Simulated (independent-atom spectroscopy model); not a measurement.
## X-ray reflectivity of GaP / W / Ir / SiC

Calculated: specular X-ray reflectivity by Parratt recursion with Névot-Croce roughness and Henke factors; no beam divergence or background; θ is the grazing angle of incidence, not 2θ. Photon energy 17479.3 eV; layers from the top.

```
layer  density (g/cm³)  thickness (nm)  roughness of its top (nm)
  GaP             3.56            14.4                       0.37
    W            17.79            2.16                       0.72
   Ir            22.04            5.36                       0.16
  SiC             3.21       substrate                       0.18
```

(θ (°), log₁₀ R): (0.070, -0.02), (0.090, -0.03), (0.110, -0.05), (0.130, -0.09), (0.150, -0.19), (0.170, -0.25), (0.190, -0.17), (0.210, -0.17), (0.230, -0.23), (0.250, -0.34), (0.270, -0.43), (0.290, -0.50), (0.310, -0.68), (0.330, -1.02), (0.350, -1.55), (0.370, -1.97), (0.390, -2.42), (0.410, -3.25), (0.430, -2.32), (0.450, -2.01), (0.470, -2.04), (0.490, -2.27), (0.510, -2.42), (0.530, -2.39), (0.550, -2.48), (0.570, -2.83), (0.590, -3.20), (0.610, -2.89), (0.630, -2.73), (0.650, -2.80), (0.670, -2.94), (0.690, -2.90), (0.710, -2.80), (0.730, -2.86), (0.750, -3.11), (0.770, -3.46), (0.790, -3.53), (0.810, -3.52), (0.830, -3.75), (0.850, -4.06)

The reflectivity stays below one half from 0.25° on. Away from its ends the grid shows 5 minima deeper than 0.02 in log₁₀ R, and log₁₀ R is -4.1 at 0.85°.
